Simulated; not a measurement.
Computed properties of Re

Re:
Space group Im-3m (No. 229); a = b = c = 3.0854 Å, α = β = γ = 90.00°

```csv
atom,site,symmetry,x,y,z
Re,2a,m-3m,0.0000,0.0000,0.0000
```
(The calculation used a cell of 1 atom; values per cell refer to that cell.)

Space group Im-3m (No. 229), bcc (W type); conventional cell a = b = c = 3.0854 Å, α = β = γ = 90.00°.

Method: the unnamed program at the PBEsol level (PAW). The cell and atoms are relaxed at this level. Other levels are named where they apply.

### Cell and energy

* **Volume per atom**: 14.69 Å³
* **Density**: 21.05 g/cm³

### Electronic structure

- Electronic character: metallic (no gap)
- Density of states at the Fermi level: 1.0 states/eV per atom (mean over ±0.08 eV)
- Gap with spin–orbit coupling: none (metallic)

### Mechanics

- Bulk modulus (Birch–Murnaghan fit) = 380 GPa
- Pressure derivative B′ = 4.5
- Elastic constants (relaxed ions, GPa) = C11 = 373, C12 = 386, C44 = 185
- Mechanical stability = unstable (C has a negative eigenvalue)

The start of the workflow was typed in or built on a structure type; the Crystallography Open Database copy checked does not list it. It is not the phase usual at ambient conditions (space group No. 194). Symmetry was held in the PBEsol relaxation. No spin polarisation was allowed. As this level gives no gap, shear constants depend on the k-mesh and smearing (Fermi–Dirac, 0.1 eV here). Scalar-relativistic: spin–orbit coupling is off unless named, which matters more the heavier the elements.

Potentials: the earlier of the program's two PAW sets. The files were generated under PBE; for other functionals the program regenerates the frozen cores, and for LDA and PBEsol the local potential too.
